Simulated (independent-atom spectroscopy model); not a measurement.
X-ray reflectivity of GaP / SiC / Fe / CeO₂ / SiO₂

Model calculation of the specular X-ray reflectivity by Parratt recursion with Névot-Croce roughness and Henke factors; no beam divergence or background; θ is the grazing angle of incidence, not 2θ. Photon energy 8047.8 eV; layers from the top.

```csv
layer,density (g/cm³),thickness (nm),roughness of its top (nm)
GaP,3.81,6.08,0.87
SiC,3.16,11.4,0.69
Fe,7.44,2.07,0.46
CeO₂,6.3,15.9,0.1
SiO₂,2.2,substrate,0.89
```

(θ (°), log₁₀ R): (0.080, -0.01), (0.110, -0.01), (0.140, -0.01), (0.170, -0.02), (0.200, -0.03), (0.230, -0.04), (0.260, -0.07), (0.290, -0.21), (0.320, -0.80), (0.350, -0.57), (0.380, -0.83), (0.410, -1.27), (0.440, -1.38), (0.470, -1.92), (0.500, -2.04), (0.530, -1.77), (0.560, -1.92), (0.590, -2.11), (0.620, -2.02), (0.650, -2.09), (0.680, -2.45), (0.710, -2.74), (0.740, -2.61), (0.770, -2.64), (0.800, -2.77), (0.830, -2.71), (0.860, -2.67), (0.890, -2.83), (0.920, -3.12), (0.950, -3.19), (0.980, -3.12), (1.010, -3.17), (1.040, -3.24), (1.070, -3.22), (1.100, -3.24), (1.130, -3.40), (1.160, -3.63), (1.190, -3.69), (1.220, -3.65), (1.250, -3.69), (1.280, -3.76), (1.310, -3.78), (1.340, -3.83), (1.370, -3.95), (1.400, -4.10), (1.430, -4.16), (1.460, -4.17), (1.490, -4.24), (1.520, -4.34), (1.550, -4.43)

The reflectivity stays below one half from 0.32° on. Away from its ends the grid shows 8 minima deeper than 0.02 in log₁₀ R, and log₁₀ R is -4.4 at 1.55°.
